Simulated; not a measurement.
A starting guess for TaSi:

```xyz
2
Lattice="0.0000 2.7640 2.7640 2.7640 0.0000 2.7640 2.7640 2.7640 0.0000" Properties=species:S:1:pos:R:3 pbc="T T T"
Si     0.0000     0.0000     0.0000
Ta     2.7640     2.7640     2.7640
```

Q: What pressure does r²SCAN in a plane-wave PAW code find here?

A: -24.1 GPa.

Q: Cell and atoms are relaxed under the start's symmetry. What changes?

A: The volume shrinks by 20.1 % and the energy changes by -387 meV/atom; space group Fm-3m. Structure at the end of this first relaxation, on a coarse k-mesh:
```xyz
2
Lattice="0.0000 2.5643 2.5643 2.5643 0.0000 2.5643 2.5643 2.5643 0.0000" Properties=species:S:1:pos:R:3 pbc="T T T"
Si     0.0000     0.0000     0.0000
Ta     2.5643     2.5643     2.5643
```

The cell is a constructed one: a structure type filled with these elements; neither database checked (COD, Materials Project) lists it. Its standing as an ambient phase is unchecked. Symmetry was held in the r²SCAN relaxation; its stability against distortions is not shown here. The run is not spin-polarised. Scalar-relativistic: spin–orbit coupling is off unless named, which matters more the heavier the elements.

Potentials: the later of the program's two PAW sets.
